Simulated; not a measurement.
RhI$_{3}$:
```xyz
8
Lattice="6.8201 0.0000 0.0000 -3.4101 5.9064 0.0000 0.0000 0.0000 32.0000" Properties=species:S:1:pos:R:3 pbc="T T F"
I      4.4026     0.0000    17.5130
I      1.2088     2.0937    17.5130
I     -2.2013     3.8127    17.5130
Rh     3.4101     1.9688    16.0000
Rh     0.0000     3.9376    16.0000
I      2.4176     0.0000    14.4870
I      2.2013     3.8127    14.4870
I     -1.2088     2.0937    14.4870
```
The layer is periodic in x and y and isolated along z.

Relaxed with r²SCAN+D4. Special points in fractions of this cell's reciprocal vectors: Γ (0.000, 0.000, 0.000); M (0.500, 0.000, 0.000); K (0.333, 0.333, 0.000).

Task: List the band energies nearest the valence-band maximum at these points for plane-wave PAW r²SCAN+D4 with spin–orbit coupling.

Result: In eV from the valence-band maximum; about four levels below and three above (degenerate sets whole), none deeper than 8.9 eV; points with the same levels are listed once.

| k | below | above |
|---|---|---|
| Γ | -0.43 -0.43 0.00 0.00 | 1.26 1.26 1.33 1.33 |
| M | -0.51 -0.51 -0.20 -0.20 | 1.37 1.37 1.39 1.39 |
| K | -0.35 -0.35 -0.32 -0.32 | 1.29 1.29 1.55 1.55 1.55 1.55 |

Space group P-31m (honeycomb of octahedra). The layer was cut from a bulk entry of the Materials Project (measured or hypothetical); whether that bulk phase is the ambient one, and whether the layer has been isolated, was not checked. Symmetry was held in the r²SCAN+D4 relaxation; whether a distortion lowers the energy is not shown. No spin polarisation was allowed.

Potentials: the later of the program's two PAW sets.
